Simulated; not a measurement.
Input:

NaCl:
```xyz
12
Lattice="6.6857 0.0000 0.0000 -3.3429 5.7900 0.0000 0.0000 0.0000 7.0171" Properties=species:S:1:pos:R:3 pbc="T T T"
Na    -2.2288     3.8604     3.5085
Na     4.4576     0.0000     3.5085
Na     1.1140     1.9296     3.5085
Na    -1.1146     1.9305     0.0000
Na     2.2291     0.0000     0.0000
Na     2.2283     3.8595     0.0000
Cl     3.3429     1.9300     1.7545
Cl     3.3429     1.9300     5.2626
Cl     0.0000     3.8600     1.7545
Cl     0.0000     3.8600     5.2626
Cl     0.0000     0.0000     5.2632
Cl     0.0000     0.0000     1.7539
```

This is the r²SCAN-relaxed structure.

**Question.** All from r²SCAN (plane waves, PAW), unless another level is named. Predict the Bader charges.

**Answer.** Na +0.89, Cl -0.89 e.

Space group P6_3/mmc (anti-NiAs type, with Cl on the Ni sites). The first step of the workflow began from a Materials Project structure, measured or hypothetical; the Crystallography Open Database copy checked does not list it. It is not the phase usual at ambient conditions (space group No. 225). The cell was relaxed with r²SCAN under the symmetry of its start; its stability against distortions is not shown here.

Potentials: the later of the program's two PAW sets.
